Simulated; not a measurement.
**⁵¹V NMR of the central transition in Li2VO3F**

Cell: a Materials Project structure (computed, not necessarily an observed phase).

```
Li V O F
1.0
     5.05048    0.00000    0.00000
    -1.92686    4.84437    0.00000
    -0.13110   -0.16650    5.79171
Li V O F
4 2 6 2
Direct
  0.80628 0.48178 0.87463
  0.75663 0.48375 0.37500
  0.26937 0.51987 0.60630
  0.23550 0.00517 0.37857
  0.70047 0.93164 0.13545
  0.26972 0.06762 0.87264
  0.97272 0.78765 0.11083
  0.51772 0.21877 0.11452
  0.46970 0.25035 0.64852
  0.51422 0.75465 0.35829
  0.47421 0.78647 0.89450
  0.02318 0.22329 0.88812
  0.97437 0.23749 0.35790
  0.03117 0.74685 0.63796
```

Atoms are numbered from 1 in the order listed; like atoms form one site, named after its first atom.

Level of theory: DFT, PBE, plane waves and PAW, scalar-relativistic, 420 eV cutoff, Γ-centred 5×5×4 k-points, Fermi–Dirac smearing 0.02 eV.

⁵¹V has I = 7/2 and Q = -52.00 mb (Pyykkö 2018); at 23.5 T its Larmor frequency is ν₀ = 263.5 MHz. Only the quadrupole interaction is simulated: positions count from each site's isotropic chemical shift, and J coupling is left out, as are shift anisotropy and dipolar coupling, which fast spinning averages.

Simulated pattern of one V site (fast magic-angle spinning, Gaussian broadening 0.04 kHz):

offset (kHz), height and a bar:
```
   -1.395          0 
   -1.357          0 
   -1.319          4 #
   -1.281         13 ####
   -1.243         14 ####
   -1.205         15 ####
   -1.167         15 #####
   -1.129         16 #####
   -1.091         17 #####
   -1.053         17 #####
   -1.015         18 #####
   -0.977         19 ######
   -0.939         20 ######
   -0.901         21 ######
   -0.863         22 #######
   -0.825         24 #######
   -0.787         27 ########
   -0.749         43 #############
   -0.711         65 ####################
   -0.673         85 ##########################
   -0.636        100 ##############################
   -0.598         73 ######################
   -0.560         57 #################
   -0.522         49 ###############
   -0.484         43 #############
   -0.446         39 ############
   -0.408         36 ###########
   -0.370         34 ##########
   -0.332         32 #########
   -0.294         30 #########
   -0.256         28 #########
   -0.218         27 ########
   -0.180         26 ########
   -0.142         25 #######
   -0.104         24 #######
   -0.066         23 #######
   -0.028         20 ######
    0.010          7 ##
    0.048          0 
    0.086          0
```

(1) Which |C_Q| and η does the pattern imply?

Answers

(1) The pattern spans 1.31 kHz before broadening and its centre of gravity is at -0.599 kHz, which fixes P_Q; the places of the horns and steps fix η. That gives P_Q = 7.86 MHz, |C_Q| = 6.82 MHz and η = 1.00, the values that the calculation gives site V6 (5 O at 1.72–2.20 Å, 1 F at 2.11 Å). The other sites have |C_Q| = 5.10 MHz. The sign of C_Q can't be read from the pattern.

At this cell the principal stresses reach 5 GPa in size with PBE, which can matter for small gradients. The largest force is 1.1 eV/Å, so the atoms aren't at the calculated equilibrium and relaxing them would move these values.

Hardware: 1 thread of AMD EPYC 9R14 (Zen 4) (x86_64; 2 cores open to the job, memory cap 2.5 GiB, no GPU), a shared host with a load of 0.2 a core. Wall time 36 s, CPU time 36 s, peak memory 0.65 GiB.
